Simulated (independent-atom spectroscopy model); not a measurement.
**Cs₂KAsF₆: X-ray fluorescence**

Material: Cs₂KAsF₆, density 3.935 g/cm³ (from a DFT-relaxed cell). Calculated with the Sherman equation for a thick sample under monochromatic light: primary fluorescence only, ideal detector. Only a fixed set of main lines is modelled (Kα, Kβ; from Sc Lℓ, Lη, Lα, Lβ1-4,6,15, Lγ1-3; from Gd Mα and Mβ, which are rough), and Siegbahn partners within 80 eV are merged at their weighted mean. Lines under 1 keV or 0.3 % are left out.

Conditions: 30 keV photons, incidence 90°, take-off 30° from the surface.

```csv
energy (keV),assignment,relative intensity,depth (μm)
3.313,"K Kα1,2",0.55,2.4
4.285,"Cs Lα1,2",4.2,3.8
4.620,Cs Lβ1,3.1,4.6
4.690,"Cs Lβ3,4",2.7,4.8
4.935,"Cs Lβ2,15",0.92,5.5
5.281,Cs Lγ1,0.33,3.2
5.549,"Cs Lγ2,3",0.35,2.8
10.532,"As Kα1,2",100.0,13
11.724,"As Kβ1,3",19.3,17
11.864,As Kβ2,0.73,17
```

The depth is the 1/e sampling depth of each line in this geometry.

No peak is listed for F: its lines are not excited, lie outside the range or fall under the cut.
